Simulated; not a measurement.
A comparison from first-principles data. The current through a thin insulator falls as exp(−2kd), with k the slowest decay constant of states in the gap.

The yardstick is sapphire. The Fermi level is put at mid-gap. Of the planes computed for each crystal, the one with the slowest decay is listed. Wanted: the thickness for 8 decades of attenuation, and how many decades a 1.5 nm film gains over the reference.

Where the numbers come from (unnamed code with an older set of its potentials): plane, in the cell as filed, gap, decay constant k, slowest state: r²SCAN, complex band structure, on cells taken as filed or relaxed beforehand.

Not checked to be the ambient phase: YSF (P6₃/mmc, hP12); YVO4 (I4₁/amd, tI24); Rb2LiGaF6 (R-3m, hR20). Run without spin polarisation: YVO4 (I4₁/amd, tI24). Cells under pressure at the level used (negative: too large): sapphire −7 GPa, Rb2LiGaF6 (R-3m, hR20) −4 GPa. Spin–orbit coupling is left out unless named; no shift is given for YSF (P6₃/mmc, hP12), YVO4 (I4₁/amd, tI24), Rb2LiGaF6 (R-3m, hR20).

| crystal | plane, in the cell as filed | gap on the mesh (eV) | k at mid-gap (1/Å) | planes computed | slowest state |
|---|---|---|---|---|---|
| YSF (P6₃/mmc, hP12) | (001) | 2.98 | 0.266 | 1 | at Γ |
| sapphire (α-Al2O3), reference | (100) | 6.76 | 0.394 | 1 | at Γ |
| YVO4 (I4₁/amd, tI24) | (110) | 3.28 | 0.492 | 2 | at Γ |
| Rb2LiGaF6 (R-3m, hR20) | (001) | 6.98 | 0.530 | 1 | at Γ |

The figures follow from the printed values by these rules: decades per nm = 2k × 10 Å/ln 10 = 8.686 k; thickness = 8/(decades per nm); extra decades of a 1.5 nm film = 1.5 × (row − reference).

Question: Compute decades per nm, thickness and decades beyond the reference for YSF (P6₃/mmc, hP12), showing the steps.

Answer: 
- decades per nm: 8.686 × 0.266 = 2.310
- thickness: 8/2.310 = 3.46 nm
- decades beyond the reference: 1.5 × (2.310 − 3.422) = −1.7

Question: Rank all rows by decades per nm, highest first.

Answer: The same steps for every row:

| crystal | decades per nm | thickness (nm) | decades beyond the reference |
|---|---|---|---|
| YSF (P6₃/mmc, hP12) | 2.310 | 3.46 | −1.7 |
| sapphire (α-Al2O3), reference | 3.422 | 2.34 | 0.0 |
| YVO4 (I4₁/amd, tI24) | 4.274 | 1.87 | 1.3 |
| Rb2LiGaF6 (R-3m, hR20) | 4.604 | 1.74 | 1.8 |

Ranking by decades per nm, highest first: Rb2LiGaF6 (R-3m, hR20) (4.604 ± 0.28) ≈ YVO4 (I4₁/amd, tI24) (4.274 ± 0.26), sapphire (3.422 ± 0.21), YSF (P6₃/mmc, hP12) (2.310 ± 0.14). The ± follows from allowances picked for this note (decay constant k 6 %), carried to first order and added in quadrature; ≈ joins neighbours closer than their two ± added in quadrature. On this figure 2 of 3 candidates do clearly better than the reference.

The gaps are the functional's own, as a rule smaller than measured ones, and k shrinks with them; planes not computed could decay more slowly; interface matching and symmetry filtering by the electrodes are not included. Where several phases of a formula are at hand, those over 0.1 eV/atom above the lowest were not drawn (by r²SCAN where it compared them, else by the largest value; a layered or molecular lowest phase counts only with a dispersion term); other phases could lie lower still. Crystals of Pb, Bi, Tl or Hg, those whose gap spin–orbit coupling moves by over 0.3 eV, and those of Te, I or Sb with no such test at hand were not drawn. Each row is the phase named, which need not be the stable one under ambient conditions. The rows are a sample and no shortlist: familiar crystals first, some related and some not, whatever their agreement with measurement; tables with many equal figures were not kept. Limits of the draw: gap over 1 eV, no layered crystals, primitive or conventional cells alone; no unfamiliar magnets, and cubic perovskites only if shown or known to be stable. As a rule kept out of such tables: 4f compounds, open-shell compounds run without a Hubbard term, cells found unstable in the tests at hand, cells close to a higher symmetry, and runs set to a pressure or over 12 % in volume from the crystal's fullest run.
